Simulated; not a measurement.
Notes on CuNi3

```
Cu Ni
1.0
     4.47884    0.00000    0.00000
     0.00000    4.47884    0.00000
     0.00000    0.00000    4.47884
Cu Ni
1 3
Direct
  0.00000 0.00000 0.00000
  0.50000 0.00000 0.50000
  0.00000 0.50000 0.50000
  0.50000 0.50000 0.00000
```

Single point with PBE, non-collinear spin. Cutoff 420 eV, PAW datasets, 5×5×5 Γ-centred k mesh, fermi-dirac filling (width 0.1 eV).

Magnetic state (reached from a saved solution, and it need not be the lowest): Ni2 along (-0.54, 0.84, 0.00), Ni3 along (-0.54, 0.84, 0.00), Ni4 along (-0.54, 0.84, 0.00).

(1) Give the spin moments.

(2) Give the Bader charges.

(3) What is the formation energy?

(4) Is there a gap?

(5) What do density and ELF say about some of the short contacts?

(6) Is the cell too large or too small?

Origin: a known structure type with other elements, at an estimated volume, so it need not be a known compound. Caveats: atoms or cell far from equilibrium.

## Answers

(1) Ni2 0.75, Ni3 0.75, Ni4 0.75 μB of spin moment in Bader basins; net size 2.19 μB a cell.

(2) Bader charges in e: Cu -0.00, Ni +0.00. 

(3) 1.64 eV an atom against the elements' usual phases (free molecules for gases, crystals otherwise, with no correction for O₂ or N₂), so at this geometry it isn't bound against them. Relaxing would lower it.

(4) It is a metal, with about 12 states/eV a cell as the mean within 0.25 eV of the Fermi level, mostly Ni d (90 %).

(5) Cu–Ni at 3.17 Å: least valence density 0.10 e/Å³ and ELF 0.18 there. Ni–Ni at 3.17 Å: least valence density 0.10 e/Å³ and ELF 0.21 there. Both are smooth PAW fields, read partly inside the augmentation spheres.

(6) The pressure is -21.6 GPa (compression positive), so with the atoms held at these fractions the cell would first shrink.

The run behind this (4 atoms in its input) took 1.7 min of wall time on 2 threads (processor not recorded). The program was a development build.
